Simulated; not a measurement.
## How far is this Mg2BeS3 from the hull?

Method: DFT PBE, scalar-relativistic, plane waves, PAW. Settings: cutoff 420 eV, Γ-centred meshes spaced at most about 0.3 Å⁻¹, and about 0.25 Å⁻¹ or finer for metals (2π included), Gaussian smearing. No spin polarisation.

Formation energies are uncorrected and refer to the elements' standard structures at the same level.

All energies are static (0 K, no zero-point motion). The reference form of S is held partly by dispersion forces, which this level lacks.

The competitors are the elements and 8 reference phases of this chemical system (from databases or known types: BeS, MgBe, MgBe13, MgBe3, MgBeS2, MgS, MgS2, MgS3), relaxed at the same level; other known phases may be missing.

The candidate was reached from: Dy2Al3Co type (R-3m).

```cif
data_structure
_symmetry_space_group_name_H-M 'R-3m:H'
_symmetry_Int_Tables_number 166
_cell_length_a 6.6488
_cell_length_b 6.6488
_cell_length_c 9.1127
_cell_angle_alpha 90.000
_cell_angle_beta 90.000
_cell_angle_gamma 120.000
_cell_volume 348.87
loop_
_atom_site_label
_atom_site_type_symbol
_atom_site_symmetry_multiplicity
_atom_site_Wyckoff_symbol
_atom_site_fract_x
_atom_site_fract_y
_atom_site_fract_z
_atom_site_occupancy
Mg1 Mg 6 c 0.33333 0.66667 0.34434 1
Be1 Be 3 a 0.00000 0.00000 0.00000 1
S1 S 9 d 0.83333 0.16667 0.16667 1
```

The lowest competing mixture at this composition:

```csv
phase,space group,source,share of atoms,ΔE_f (eV/atom)
BeS,F-43m (No. 216),COD,0.3333,-1.070
MgS,Fm-3m (No. 225),textbook type,0.6667,-1.444
```

Task: What are the hull's energy here, the candidate's formation energy and its margin?

Result: The hull lies at -1.319 eV/atom, the weighted sum of the last column. The candidate has -0.440 eV/atom, which is 0.88 eV/atom above it. The candidate matches no cell in the subsets of the Crystallography Open Database and the Materials Project at hand. The margin is far too high for a likely synthesis.
